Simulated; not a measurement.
# LaGa₂, first-principles data

LaGa2:
```yaml
crystal:
  lattice:
    - [4.33232, 0.00000, 0.00000]
    - [-2.16616, 3.75190, 0.00000]
    - [0.00000, 0.00000, 4.45946]
  atoms:
    - { symbol: La, position: [0.00000, 0.00000, 0.00000] }
    - { symbol: Ga, position: [0.33333, 0.66667, 0.50000] }
    - { symbol: Ga, position: [0.66667, 0.33333, 0.50000] }
```

Space group P6/mmm (No. 191); conventional cell a = 4.3323 Å, b = 4.3323 Å, c = 4.4595 Å, α = 90.00°, β = 90.00°, γ = 120.00°.

Method: plane-wave PAW PBE. Structure relaxed to zero pressure with the same functional. Other levels are named where they apply.

**Cell and energy**

* **Volume per atom**: 24.16 Å³
* **Density**: 6.38 g/cm³
* **Formation energy from the elements (no fitted shifts)**: -0.70 eV/atom

**Electronic structure**

- Electronic character: metallic (no gap)
- Density of states at the Fermi level: 0.54 states/eV per atom (mean over ±0.08 eV)
- Gap with spin–orbit coupling: none (metallic)

**Mechanics**

- Bulk modulus (Birch–Murnaghan fit) = 64.8 GPa
- Pressure derivative B′ = 4.2
- Elastic constants (relaxed ions, GPa) = C11 = 149, C12 = 36.1, C13 = 33.8, C33 = 98.4, C44 = 52.7
- Mechanical stability = stable (all eigenvalues of C positive)
- Hill bulk and shear moduli = 65.8 and 51.2 GPa
- Young's modulus = 122 GPa
- Poisson's ratio = 0.19
- Debye temperature from the elastic constants = 322 K

**Phonons**

Highest zone-centre frequency: 238 cm⁻¹
Zone-centre stability: no imaginary mode at Γ

**Charges**

- Bader charges = La +1.34, Ga -0.67 e

The first step of the workflow began from a Materials Project structure, measured or hypothetical; the Crystallography Open Database files this formula in space group No. 191, but the cells were not matched. Its standing as an ambient phase is unchecked. The cell was relaxed with PBE under the symmetry of its start. As this level gives no gap, shear constants depend on the k-mesh and smearing (Fermi–Dirac, 0.1 eV here). As this level gives no gap, phonon frequencies hold no LO–TO term and depend on the k-mesh and smearing (Fermi–Dirac, 0.1 eV here). Axis ratios of metals converge slowly with the k-mesh, so a and c are less sure than the volume. The references are the lowest solids computed at this level, not always the standard phases. Spin–orbit coupling is left out wherever it is not named.

Potentials: the later of the program's two PAW sets.
